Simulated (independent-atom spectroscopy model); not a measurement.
## X-ray reflectivity of GaP / GaAs / Sn / Zr / SiC

Calculated: specular X-ray reflectivity by Parratt recursion with Névot-Croce roughness and Henke factors; no beam divergence or background; θ is the grazing angle of incidence, not 2θ. Photon energy 8047.8 eV; layers from the top.

```tsv
layer	density (g/cm³)	thickness (nm)	roughness of its top (nm)
GaP	4.06	10.4	0.65
GaAs	4.94	10.9	0.59
Sn	6.34	9.48	0.85
Zr	6.38	11.1	0.31
SiC	3.21	substrate	0.49
```

| θ (°) | log₁₀ R |
| --- | --- |
| 0.07 | -0.01 |
| 0.09 | -0.01 |
| 0.11 | -0.01 |
| 0.13 | -0.01 |
| 0.15 | -0.02 |
| 0.17 | -0.02 |
| 0.19 | -0.02 |
| 0.21 | -0.03 |
| 0.23 | -0.03 |
| 0.25 | -0.05 |
| 0.27 | -0.07 |
| 0.29 | -0.12 |
| 0.31 | -0.36 |
| 0.33 | -1.30 |
| 0.35 | -0.78 |
| 0.37 | -1.24 |
| 0.39 | -1.71 |
| 0.41 | -1.43 |
| 0.43 | -2.04 |
| 0.45 | -2.43 |
| 0.47 | -1.56 |
| 0.49 | -1.49 |
| 0.51 | -1.78 |
| 0.53 | -2.25 |
| 0.55 | -2.17 |
| 0.57 | -2.10 |
| 0.59 | -2.43 |
| 0.61 | -3.84 |
| 0.63 | -2.87 |
| 0.65 | -2.41 |
| 0.67 | -2.45 |
| 0.69 | -2.92 |
| 0.71 | -3.65 |
| 0.73 | -2.93 |
| 0.75 | -2.71 |
| 0.77 | -2.91 |
| 0.79 | -3.77 |
| 0.81 | -3.76 |
| 0.83 | -2.97 |
| 0.85 | -2.80 |
| 0.87 | -2.93 |
| 0.89 | -3.34 |
| 0.91 | -3.59 |
| 0.93 | -3.29 |
| 0.95 | -3.21 |
| 0.97 | -3.45 |
| 0.99 | -4.35 |
| 1.01 | -4.31 |
| 1.03 | -3.55 |
| 1.05 | -3.40 |
| 1.07 | -3.60 |
| 1.09 | -4.33 |
| 1.11 | -4.78 |
| 1.13 | -3.89 |
| 1.15 | -3.72 |
| 1.17 | -3.92 |
| 1.19 | -4.79 |
| 1.21 | -4.80 |
| 1.23 | -3.98 |
| 1.25 | -3.79 |

The reflectivity stays below one half from 0.31° on. Away from its ends the grid shows 11 minima deeper than 0.02 in log₁₀ R, and log₁₀ R is -3.8 at 1.25°.
